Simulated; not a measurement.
Relaxed hypothetical SiO2 (CdI2 type):

```
SiO2
1.0
    5.34621     0.00000     0.00000
   -1.33655     2.31498     0.00000
    0.00000     0.00000     4.81632
Si O
2 4
Direct
  0.00000   0.00000   0.00000
  0.50000   0.00000   0.00000
  0.33333   0.33333   0.18735
  0.83333   0.33333   0.18735
  0.16667   0.66667   0.81265
  0.66667   0.66667   0.81265
```

The atoms are displaced by Q × the pattern below (from a DFPT mode at M = (0.5, 0.0, 0.0), largest move 1; Q in Å), at fixed cell. (q is in reciprocal vectors of the primitive cell; the cell shown is doubled to hold the pattern.)

| atom | x | y | z |
|---|---|---|---|
| O3 | 0.797 | 0.460 | -0.392 |
| O4 | -0.797 | -0.460 | 0.392 |
| O5 | 0.797 | 0.460 | -0.392 |
| O6 | -0.797 | -0.460 | 0.392 |

Atoms not listed stay in place.

Computed with r2SCAN (plane waves to 500 eV, PAW, scalar-relativistic). k mesh 7×14×7 (Γ-centred), Fermi-Dirac smearing 0.05 eV. Energies are smeared free energies. SiO2 was placed on the CdI2 prototype; in this space group it isn't among the measured cells at hand, so it is a hypothetical phase, unless it forms under other conditions; the measured cells at hand, some of them of high-temperature or high-pressure phases, have space group No. 92 or 136 or 152 or 180. SiO2 was relaxed with its symmetry unable to fall. The zero of ΔE is the undisplaced structure.

| Q (Å) | ΔE (meV/cell) |
|---|---|
| -0.1000 | withheld |
| -0.0833 | 496 |
| -0.0667 | 317 |
| -0.0500 | 178 |
| -0.0333 | 79 |
| -0.0167 | 20 |
| 0.0000 | 0 |
| 0.0167 | 20 |
| 0.0333 | 79 |
| 0.0500 | 178 |
| 0.0667 | 317 |
| 0.0833 | 496 |
| 0.1000 | withheld |

### Question
Fit an even polynomial form (powers 2, 4) to the given rows and predict ΔE at Q = -0.1000.

### Answer
Least squares on the 11 given rows: ΔE = (71000)·Q² + (67680)·Q⁴, in meV/cell with Q in Å; root-mean-square residual 0.2 meV/cell. The energies are rounded to 1 meV, and the quartic part is only a few meV here, so its coefficient is poorly determined and no measure of the anharmonicity. At -0.1000 the fit gives 717 meV/cell; the calculation gives 715 meV/cell, so the extrapolation is off by 2 (+0.3 %). The quadratic term alone would give 710 meV/cell.

(A displaced cell: forces are minus the slopes of the energy, force constants its curvatures, and phonons follow from these.)
